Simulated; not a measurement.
Input file for the unnamed code:

Unnamed-code input:
```yaml
crystal:
  lattice:
    - [3.7998131036, 0.0, 0.0]
    - [-1.8999065518, 3.2907346773, 0.0]
    - [0.0, 0.0, 6.159352421]
  atoms:
    - { symbol: Zr, position: [0.0, 0.0, 0.0] }
    - { symbol: Cu, position: [0.6666666667, 0.3333333333, 0.3612953801] }
    - { symbol: Cu, position: [0.3333333333, 0.6666666667, 0.6387046199] }
    - { symbol: P, position: [0.6666666667, 0.3333333333, 0.7480137053] }
    - { symbol: P, position: [0.3333333333, 0.6666666667, 0.2519862947] }
kpoints:
  mp_grid: { grid: [12, 12, 7] }
  band_path:
    path:
      - [[0.0, 0.0, 0.0], [0.5, 0.0, 0.0], [0.3333333333, 0.3333333333, 0.0], [0.0, 0.0, 0.0], [0.0, 0.0, 0.5], [0.5, 0.0, 0.5], [0.3333333333, 0.3333333333, 0.5], [0.0, 0.0, 0.5]]  # Γ-M-K-Γ-A-L-H-A
      - [[0.5, 0.0, 0.5], [0.5, 0.0, 0.0]]  # L-M
      - [[0.3333333333, 0.3333333333, 0.5], [0.3333333333, 0.3333333333, 0.0]]  # H-K
    npoints: 12
hamiltonian:
  xc: r2scan
  pseudopotentials: { kind: paw }
scf:
  n_extra_bands: 10
  convergence: { dr2_threshold: 0.0000000001 }
  occupations: { method: gaussian, width: 0.05 }
checkpoint: { write: metal.run }
output:
  forces: true
  stress: true
  eigenvalues: true
  cutoff_correction: 700 eV
  dos:
    e_range: [-15.0, 12.0]
    de: 0.05
    nscf_kmesh: { grid: [19, 19, 10] }
    projected: { site_lists: { cell: [Cu, P, Zr] } }
```

Output (shortened):

```
Pseudopotentials: kind: paw
Pseudopotential: Zr, paw, valence charge 12
Pseudopotential: Cu, paw, valence charge 19
Pseudopotential: P, paw, valence charge 5
Functional definition: r2SCAN
Crystal: 5 atoms, lattice volume = 77.018 Å³
Basis set: ecut = 500 eV, 1943 PW (Γ), exchange–correlation on 120×120×180 points (64 copies of the dense FFT grid, shifted against one another)
Bands: 40, of which v1, the nominal top of the filled ones, is band 30 counted from 1 (29 counted from 0)
Symmetry: 12 space group operations
Space group: P-3m1 (ITA 164), of the structure as read, at distance tolerance 4.3e-5 Å
k-points: 112 of 1008
PAW frozen core: Zr, regenerated for the run's functional
PAW frozen core: Cu, regenerated for the run's functional
PAW frozen core: P, regenerated for the run's functional
Initial wavefunctions: pseudopotential atomic-orbital guess
Eigensolver: davidson
Functional: x = r2scan, c = r2scan; τ floored in thin density (d = 2e-4 eV/Å³)
SCF iter   1: F=—  HF=-18979.754460 eV  |F-HF|=—  |Δ(HF+E_count)|=         —  Δρ=3.28e-2  dr2=7.71e-1  dr2_τ=2.43e-2  ethr=1.77e-3  ⟨swp⟩=6.1  Hψ=18931  notcnv=0  defer=28
all-band conjugate gradients solve this SCF's bands
preconditioner: auto → Resta (q_TF=auto, 2.617 Å⁻¹)
SCF iter   2: F=—  HF=-18979.811328 eV  |F-HF|=—  |Δ(HF+E_count)|=   5.69e-2  Δρ=2.80e-2  dr2=3.68e-1  dr2_τ=9.82e-3  ethr=1.29e-3  ⟨swp⟩=2.2  Hψ=7633  notcnv=0  defer=451
preconditioner: auto → Kerker (q_TF=auto, 2.617 Å⁻¹)
SCF iter   3: F=—  HF=-18979.725101 eV  |F-HF|=—  |Δ(HF+E_count)|=   8.62e-2  Δρ=7.65e-3  dr2=5.96e-2  dr2_τ=2.11e-4  ethr=6.14e-4  ⟨swp⟩=2.0  Hψ=6349  notcnv=0  defer=451
SCF iter   4: F=—  HF=-18979.717822 eV  |F-HF|=—  |Δ(HF+E_count)|=   7.28e-3  Δρ=1.59e-3  dr2=1.05e-3  dr2_τ=1.12e-4  ethr=9.93e-5  ⟨swp⟩=2.0  Hψ=5942  notcnv=0  defer=451
SCF iter   5: F=—  HF=-18979.718742 eV  |F-HF|=—  |Δ(HF+E_count)|=   9.21e-4  Δρ=9.55e-4  dr2=1.70e-3  dr2_τ=4.43e-5  ethr=1.76e-6  ⟨swp⟩=2.0  Hψ=6360  notcnv=0  defer=451
SCF iter   6: F=—  HF=-18979.718866 eV  |F-HF|=—  |Δ(HF+E_count)|=   1.24e-4  Δρ=9.78e-4  dr2=1.42e-3  dr2_τ=7.14e-6  ethr=1.76e-6  ⟨swp⟩=1.0  Hψ=4029  notcnv=0  defer=451
SCF iter   7: F=—  HF=-18979.718802 eV  |F-HF|=—  |Δ(HF+E_count)|=   6.47e-5  Δρ=3.35e-4  dr2=1.31e-4  dr2_τ=8.82e-7  ethr=1.76e-6  ⟨swp⟩=1.8  Hψ=4232  notcnv=0  defer=451
SCF iter   8: F=—  HF=-18979.718799 eV  |F-HF|=—  |Δ(HF+E_count)|=   3.01e-6  Δρ=2.98e-5  dr2=1.52e-6  dr2_τ=5.15e-8  ethr=2.18e-7  ⟨swp⟩=2.0  Hψ=4483  notcnv=0  defer=451
SCF iter  13: F=-18979.718803 eV  HF=-18979.718803 eV  |F-HF|=6.55e-11  |Δ(HF+E_count)|=  1.24e-10  Δρ=3.48e-7  dr2=7.15e-11  dr2_τ=1.19e-12  ethr=1.00e-12  ⟨swp⟩=9.6  Hψ=22090  notcnv=0
SCF 1 converged in 13 iterations: F = -18979.718803 eV  dr2 = 7.15e-11
NSCF: frozen V_eff on 111 k-points
NSCF: frozen V_eff on 360 k-points
SCF converged after 13 iterations
Free energy (F): -18979.718803 eV
Harris-Foulkes:  -18979.718803 eV  (|F-HF|=6.55e-11)
Internal energy: -18979.718343 eV  (E = F + TS)
E sigma→0 (E₀):  -18979.718573 eV
Entropy (-TS):   -0.000460 eV (-0.092 meV/atom)
Estimated correction to a cutoff of 700 eV: -0.006693 eV
Fermi energy:    13.777353 eV
--- Per-component energies (eV) ---
  E_band       = -972.113870
  E_kinetic    = 1076.221749
  E_local      = -11503.133226  (includes V_loc(G=0)·N_el)
  E_nonlocal   = 936.792650
  E_hartree    = 5078.216106
  E_xc         = -443.744842
  E_vxc        = -595.450801  (∫ρ·V_xc dr)
  E_paw        = -7478.964091  (= ΣΔE_a)
  E_vpaw       = -1079.154136  (= ΣTr[D̂ρ^β])
  E_aug_tail   = 0.000310  (compensation charges beyond the density's cutoff)
  E_vtau       = 36.178412  (kinetic-family band-sum trace: ∫τ·v_τ [+ j·A + Jᵃ·Aᵃ] dr)
  E_ewald      = -6644.158358
  E_core_change = -0.948642  (= ΣΔE_core)
  E_smearing   = -0.000460  (= −TS)
  E_closure    = 0.000000  (closes the sum)
  Σ components = -18979.718803   (vs F -18979.718803, Δ=0.00e0)
  [band-id]    e_kinetic+e_local+e_nonlocal+2·e_hartree+e_vxc+e_vpaw+e_augmentation_tail+e_vtau = -972.112830   (vs E_band -972.113870, Δ=1.04e-3)
--- Forces (eV/Å), atoms counted from 1 ---
  atom   1  Zr     0.00000000     0.00000000     0.00000000
  atom   2  Cu     0.00000000     0.00000000     0.00122845
  atom   3  Cu     0.00000000     0.00000000    -0.00122845
  atom   4  P      0.00000000     0.00000000     0.00004454
  atom   5  P      0.00000000     0.00000000    -0.00004454
  max |Σ_I F_I| component: 7.52e-17 eV/Å
--- Stress (GPa, compression-positive) ---
        0.005930       0.000000       0.000000
        0.000000       0.005930       0.000000
        0.000000       0.000000      -0.003532
  P = ⅓ Tr σ = 0.0028 GPa (0.028 kbar)
  The stress holds the Pulay correction. Without it, at fixed plane waves, as pw.x and ABINIT print it: P = -0.0698 GPa
  The stress includes an estimate of the error left by incomplete SCF convergence (largest component -0.0001 GPa).
--- Band table (eV; the first three rows and the last of 112) ---
  k-point 0: bands = ["-103.5505", "-103.5486", "-59.3828", "-59.3828", "-59.3746", "-59.3746", "-59.3735", "-59.3633", "-37.7766", "-15.1771", "-15.0481", "-15.0481", "-0.0022", "1.9732", "6.6887", "8.4610", "8.4610", "8.5887", "8.5887", "9.0773", "9.5363", "9.5363", "10.2334", "10.3571", "10.3571", "11.7837", "11.7837", "13.9780", "14.0779", "14.1094", "14.1094", "14.4701", "14.4701", "16.5183", "16.5183", "16.5573", "17.6562", "19.1021", "19.1021", "21.8336"]
  k-point 1: bands = ["-103.5505", "-103.5486", "-59.3828", "-59.3828", "-59.3746", "-59.3746", "-59.3735", "-59.3633", "-37.7766", "-15.1773", "-15.0481", "-15.0481", "0.0694", "1.8290", "6.8359", "8.3820", "8.3820", "8.6669", "8.6669", "9.1090", "9.5726", "9.5726", "10.2260", "10.3279", "10.3279", "11.7890", "11.7890", "13.2351", "14.0427", "14.0427", "14.4055", "14.4055", "14.6833", "16.5138", "16.7307", "16.7307", "17.9586", "19.1798", "19.1798", "21.2695"]
  k-point 2: bands = ["-103.5505", "-103.5486", "-59.3828", "-59.3828", "-59.3746", "-59.3746", "-59.3735", "-59.3633", "-37.7766", "-15.1776", "-15.0481", "-15.0481", "0.2782", "1.4706", "7.1650", "8.2867", "8.2867", "8.7615", "8.7615", "9.1930", "9.6599", "9.6599", "10.2141", "10.2579", "10.2579", "11.8012", "11.8012", "12.4734", "13.8748", "13.8748", "14.3131", "14.3131", "15.0944", "16.5171", "17.2535", "17.2535", "18.5863", "19.2543", "19.2543", "20.5915"]
  k-point 111: bands = ["-103.5496", "-103.5496", "-59.3842", "-59.3816", "-59.3816", "-59.3736", "-59.3657", "-59.3657", "-37.7627", "-15.1762", "-15.1762", "-15.1315", "2.0824", "2.0824", "7.2114", "7.2114", "7.8997", "8.8042", "8.9010", "8.9010", "9.4944", "9.6481", "9.9511", "9.9511", "10.0077", "10.4149", "10.4149", "11.7473", "11.7473", "11.7707", "15.1888", "15.2110", "15.2110", "17.5321", "17.5321", "19.3472", "19.6124", "19.6124", "21.0790", "21.8411"]
  band table: 40 of 40 bands, residual norms ≤ 1.0e-3 eV
```

Cost: about 110 core-seconds (a rough figure) on shared cores.

The workflow started from a Materials Project entry (that database holds measured and hypothetical structures alike); the Crystallography Open Database copy checked does not list it. Whether it is the stable phase at ambient conditions was not checked. The cell was relaxed with r²SCAN under the symmetry of its start; whether a distortion lowers the energy is not shown. No spin polarisation was allowed. Spin–orbit coupling is left out wherever it is not named.

Potentials: the later of the program's two PAW sets.

The unnamed code is a plane-wave DFT program.
